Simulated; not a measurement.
YbSi2Rh2 in space group I4/mmm (No. 139; Yb on 2a, Si on 4e, Rh on 4d) at seven volumes, PBEsol (plane waves, PAW), shape and atoms relaxed at each. One row is withheld.

```json
[
 {"V (Å³/atom)": "14.517", "P (GPa)": "17.92"},
 {"V (Å³/atom)": "14.996", "P (GPa)": "10.87"},
 {"V (Å³/atom)": "15.474", "P (GPa)": "?"},
 {"V (Å³/atom)": "15.953", "P (GPa)": "0.00"},
 {"V (Å³/atom)": "16.431", "P (GPa)": "-4.14"},
 {"V (Å³/atom)": "16.910", "P (GPa)": "-7.54"},
 {"V (Å³/atom)": "17.389", "P (GPa)": "-10.30"}
]
```

Task: Fit the shown pressures and predict the withheld one.

Result: P = (3/2)B₀(x^(7/2) − x^(5/2))[1 + (3/4)(B′ − 4)(x − 1)] with x = (V₀/V)^(2/3). Least squares on the six rows gives V₀ = 15.952 Å³/atom, B₀ = 149 GPa, B′ = 5.13. At V = 15.474, x = 1.0205 and P = 4.90 GPa. The run itself gave 4.95 GPa.

The first step of the workflow began from a Materials Project structure, measured or hypothetical; the Crystallography Open Database copy checked does not list it. Its standing as an ambient phase is unchecked. The cell was relaxed with PBEsol under the symmetry of its start; of distortions, only those at the zone centre were tested. The run is not spin-polarised. The 4f shell is in the valence. No Hubbard U is applied. Spin–orbit coupling is left out wherever it is not named.

Potentials: the later of the program's two PAW sets.
